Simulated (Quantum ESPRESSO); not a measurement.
## Quadrupole interaction in SiO2

```
O2Si
1.0
    4.91497     0.00000     0.00000
   -2.45749     4.25649     0.00000
    0.00000     0.00000     5.43130
Si O
3 6
Direct
  0.53109   0.53109   0.00000
  0.46891   0.00000   0.33333
  0.00000   0.46891   0.66667
  0.26922   0.41339   0.78489
  0.58661   0.85583   0.11822
  0.14417   0.73078   0.45156
  0.41339   0.26922   0.21511
  0.85583   0.58661   0.88178
  0.73078   0.14417   0.54844
```
The cell comes from the Materials Project (a computed structure). It is SiO2 in P3₁21. Stability against distortions was not tested. Forces on the atoms reach 0.13 eV/Å at this level.

Convention: |Vzz| is the largest principal value, η_Q = (Vxx − Vyy)/Vzz, |C_Q| = |eQVzz/h|. Cores are frozen. Against all-electron runs on small test molecules, this scheme's |Vzz| missed by −6 % on Si, −2 to +6 % on O. The structure is static (0 K, no zero-point motion).

Quadrupole moments taken as inputs (sizes, barn, from the tables of PySCF and pymatgen): ¹⁷O 0.0256.

Q: What do the calculations give at each independent site (field gradients by a PBE PAW density (pw.x of a modified build of Quantum ESPRESSO, JTH datasets) with the all-electron reconstruction of Petrilli and co-workers, 22.5 Ha, k-mesh 5×5×4 through Γ)?

A: 
| site | site symmetry | Vzz (10²¹ V/m²) | η_Q | ∣C_Q∣ (MHz) |
|---|---|---|---|---|
| Si (atoms 1, 2, 3) | 2 | 0.83 | 0.61 | – |
| O (atoms 4, 5, 6, 7, 8, 9) | 1 | 9.00 | 0.21 | 5.57 (¹⁷O) |
